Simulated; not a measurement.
Here is the system:

AlPd:
```cif
data_Al4Pd4
_chemical_formula_sum 'Pd4 Al4'
_space_group_name_H-M_alt 'Fm-3m'
_space_group_IT_number 225
_space_group_name_Hall '-F 4 2 3'
_cell_length_a 5.06784
_cell_length_b 5.06784
_cell_length_c 5.06784
_cell_angle_alpha 90.000
_cell_angle_beta 90.000
_cell_angle_gamma 90.000
loop_
_atom_site_label
_atom_site_type_symbol
_atom_site_symmetry_multiplicity
_atom_site_Wyckoff_symbol
_atom_site_fract_x
_atom_site_fract_y
_atom_site_fract_z
_atom_site_occupancy
Pd1 Pd 4 a 0.00000 0.00000 0.00000 1
Al1 Al 4 b 0.50000 0.50000 0.50000 1
```
(The calculation used a cell of 2 atoms; values per cell refer to that cell.)

This is the PBEsol-relaxed structure.

Task: All from PBEsol (plane waves, PAW), unless another level is named. Give the bulk modulus (Birch–Murnaghan fit).

Result: 122 GPa.

Task: And the highest zone-centre frequency?

Result: 230 cm⁻¹.

Task: Next, the elastic constants (relaxed ions, GPa)?

Result: C11 = 235, C12 = 66.6, C44 = -16.9.

The start of the workflow was typed in or built on a structure type; neither database checked (COD, Materials Project) lists it. Its standing as an ambient phase is unchecked. Symmetry was held in the PBEsol relaxation. At this level the phase is mechanically unstable. No spin polarisation was allowed. As this level gives no gap, shear constants depend on the k-mesh and smearing (Fermi–Dirac, 0.1 eV here). As this level gives no gap, phonon frequencies hold no LO–TO term and depend on the k-mesh and smearing (Fermi–Dirac, 0.1 eV here).

Potentials: the earlier of the program's two PAW sets. The files were generated under PBE; for other functionals the program regenerates the frozen cores, and for LDA and PBEsol the local potential too.
